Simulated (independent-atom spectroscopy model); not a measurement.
## X-ray reflectivity of Sn / NbN / GaAs

Model calculation of the specular X-ray reflectivity by Parratt recursion with Névot-Croce roughness and Henke factors; no beam divergence or background; θ is the grazing angle of incidence, not 2θ. Photon energy 8047.8 eV; layers from the top.

| layer | density (g/cm³) | thickness (nm) | roughness of its top (nm) |
| --- | --- | --- | --- |
| Sn | 6.54 | 24.6 | 0.17 |
| NbN | 7.9 | 28.7 | 0.86 |
| GaAs | 5.32 | substrate | 0.48 |

```
θ (°)  log₁₀ R
 0.07    -0.02
 0.09    -0.03
 0.11    -0.03
 0.13    -0.04
 0.15    -0.05
 0.17    -0.05
 0.19    -0.06
 0.21    -0.07
 0.23    -0.09
 0.25    -0.10
 0.27    -0.12
 0.29    -0.15
 0.31    -0.20
 0.33    -0.29
 0.35    -0.54
 0.37    -0.78
 0.39    -0.66
 0.41    -1.18
 0.43    -1.42
 0.45    -1.48
 0.47    -1.23
 0.49    -1.54
 0.51    -1.52
 0.53    -1.63
 0.55    -2.29
 0.57    -1.98
 0.59    -1.85
 0.61    -2.13
 0.63    -2.02
 0.65    -1.91
 0.67    -2.22
 0.69    -2.73
 0.71    -2.38
 0.73    -2.37
 0.75    -2.69
 0.77    -2.47
 0.79    -2.28
 0.81    -2.47
 0.83    -2.95
 0.85    -2.79
```

The reflectivity stays below one half from 0.35° on. Away from its ends the grid shows 7 minima deeper than 0.02 in log₁₀ R, and log₁₀ R is -2.8 at 0.85°.
